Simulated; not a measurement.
Molecular dynamics on a 2×2×1 supercell (32 atoms) of LiLaSO (P4/nmm), relaxed with r2SCAN. Forces come from PBEsol: constant energy and volume (NVE), velocities drawn at 1000 K, steps of 1 fs. Computed, non-magnetic; the trajectory is short and the cell small, so nothing here is a converged average.

```yaml
crystal:
  lattice:
    - [8.0296810487, 0.0, 0.0]
    - [0.0, 8.0296810487, 0.0]
    - [0.0, 0.0, 8.7544323848]
  atoms:
    - { symbol: Li, position: [0.25, 0.25, 0.5] }
    - { symbol: Li, position: [0.0, 0.0, 0.5] }
    - { symbol: La, position: [0.0, 0.25, 0.8573538595] }
    - { symbol: La, position: [0.25, 0.0, 0.1426461405] }
    - { symbol: S, position: [0.25, 0.0, 0.6608647731] }
    - { symbol: S, position: [0.0, 0.25, 0.3391352269] }
    - { symbol: O, position: [0.0, 0.0, 0.0] }
    - { symbol: O, position: [0.25, 0.25, 0.0] }
    - { symbol: Li, position: [0.25, 0.75, 0.5] }
    - { symbol: Li, position: [0.0, 0.5, 0.5] }
    - { symbol: La, position: [0.0, 0.75, 0.8573538595] }
    - { symbol: La, position: [0.25, 0.5, 0.1426461405] }
    - { symbol: S, position: [0.25, 0.5, 0.6608647731] }
    - { symbol: S, position: [0.0, 0.75, 0.3391352269] }
    - { symbol: O, position: [0.0, 0.5, 0.0] }
    - { symbol: O, position: [0.25, 0.75, 0.0] }
    - { symbol: Li, position: [0.75, 0.25, 0.5] }
    - { symbol: Li, position: [0.5, 0.0, 0.5] }
    - { symbol: La, position: [0.5, 0.25, 0.8573538595] }
    - { symbol: La, position: [0.75, 0.0, 0.1426461405] }
    - { symbol: S, position: [0.75, 0.0, 0.6608647731] }
    - { symbol: S, position: [0.5, 0.25, 0.3391352269] }
    - { symbol: O, position: [0.5, 0.0, 0.0] }
    - { symbol: O, position: [0.75, 0.25, 0.0] }
    - { symbol: Li, position: [0.75, 0.75, 0.5] }
    - { symbol: Li, position: [0.5, 0.5, 0.5] }
    - { symbol: La, position: [0.5, 0.75, 0.8573538595] }
    - { symbol: La, position: [0.75, 0.5, 0.1426461405] }
    - { symbol: S, position: [0.75, 0.5, 0.6608647731] }
    - { symbol: S, position: [0.5, 0.75, 0.3391352269] }
    - { symbol: O, position: [0.5, 0.5, 0.0] }
    - { symbol: O, position: [0.75, 0.75, 0.0] }
kpoints:
  mp_grid: { grid: [2, 2, 2] }
hamiltonian:
  xc: pbesol
scf:
  occupations: { method: fermi_dirac, width: 0.086 }
md:
  ensemble: nve
  temperature: 1000
  timestep: 1.0
  n_steps: 30
  initial_velocities: maxwell_boltzmann
  seed: 2583
```

Run as `dft run input.yaml --threads 4 --pin off --max-ram 4608MiB --backend cpu --events-out ev --progress --plain --runs-dir out`. It ended after 7.7 min on 4 threads of Arm Neoverse N1, on a shared host; peak host memory 2.5 GiB.

```tsv
step	t (fs)	T (K)	free energy F from step 0 (meV/atom)	kinetic energy (meV/atom)	largest force (eV/Å)
0	0	1000	0.0	125.2	0.21
1	1	996	0.5	124.7	0.25
2	2	986	1.8	123.4	0.32
3	3	969	3.9	121.3	0.44
4	4	946	6.8	118.4	0.59
5	5	917	10.4	114.8	0.74
6	6	883	14.6	110.6	0.88
7	7	845	19.5	105.8	1.02
8	8	802	24.8	100.5	1.15
9	9	757	30.5	94.8	1.28
10	10	710	36.4	88.9	1.42
11	11	661	42.5	82.8	1.57
12	12	613	48.5	76.8	1.72
13	13	566	54.4	70.9	1.86
14	14	521	60.0	65.3	1.98
15	15	480	65.2	60.1	2.10
16	16	443	69.8	55.5	2.20
17	17	411	73.9	51.4	2.28
18	18	384	77.2	48.1	2.35
19	19	363	79.8	45.5	2.40
20	20	349	81.7	43.7	2.43
21	21	340	82.8	42.6	2.44
22	22	337	83.1	42.2	2.43
23	23	339	82.9	42.4	2.41
24	24	345	82.1	43.2	2.36
25	25	356	80.8	44.5	2.31
26	26	369	79.1	46.2	2.24
27	27	384	77.2	48.1	2.16
28	28	400	75.2	50.1	2.07
29	29	417	73.1	52.2	1.98
30	30	433	71.0	54.2	1.93
```

The temperature starts at 1000 K, is lowest at step 22 (337 K, 22 fs) and ends at 433 K. The atoms start on their lattice sites with kinetic energy alone, so much of it first passes into potential energy. The conserved energy stays within 0.09 meV an atom. 

Positions (Å) and forces (eV/Å) at step 30:
```
Li   1.922   1.855   4.351    -0.008   0.818   0.257
Li  -0.089   0.009   4.372    -0.075  -0.395  -0.287
La  -0.022   1.988   7.483     0.820   0.095  -0.171
La   1.979   0.030   1.268     0.194  -0.022  -0.058
S    1.691   0.073   5.657     1.336  -0.705   1.197
S   -0.041   1.963   3.209    -0.305   0.005  -1.669
O    0.008   0.013   0.152    -0.468   0.074  -0.744
O    2.007   2.082   0.060     0.280  -0.840  -0.547
Li   1.928   5.864   4.510    -0.074   0.501  -0.198
Li  -0.101   4.038   4.059     0.128  -0.064   1.026
La  -0.023   5.905   7.590     0.263   0.601  -0.657
La   2.112   3.979   1.220    -0.933   0.605   0.288
S    1.999   4.020   5.837     0.042  -0.209   0.205
S    0.142   5.970   2.928    -0.890   0.380  -0.466
O   -0.011   3.930   0.014    -0.179   0.561   0.188
O    1.974   6.151  -0.122     0.577  -0.628   0.342
Li   5.913   1.856   4.173    -0.047   0.413   0.516
Li   3.763  -0.011   4.327     0.163   0.249   0.384
La   4.101   1.922   7.493    -0.781   1.657  -0.462
La   6.070   0.034   1.205    -0.373  -0.289   0.429
S    6.150   0.179   5.763    -1.255  -0.744   0.504
S    3.829   2.007   3.060     0.531   0.164  -0.731
O    4.024   0.083  -0.095     0.219  -0.653   0.480
O    6.058   2.034  -0.019    -0.402  -0.185   0.253
Li   5.875   6.007   4.154     0.337   0.340   0.371
Li   4.113   4.084   4.230    -0.668  -0.113   0.355
La   4.035   6.103   7.489    -0.388  -0.953   0.150
La   6.016   4.007   1.294     0.452   0.000  -0.381
S    5.953   4.088   5.644     0.139   0.106   0.213
S    3.750   6.261   2.906     0.947  -0.936   0.030
O    4.063   4.093   0.158     0.078  -0.335  -0.870
O    5.970   5.982   0.038     0.341   0.502   0.050
```
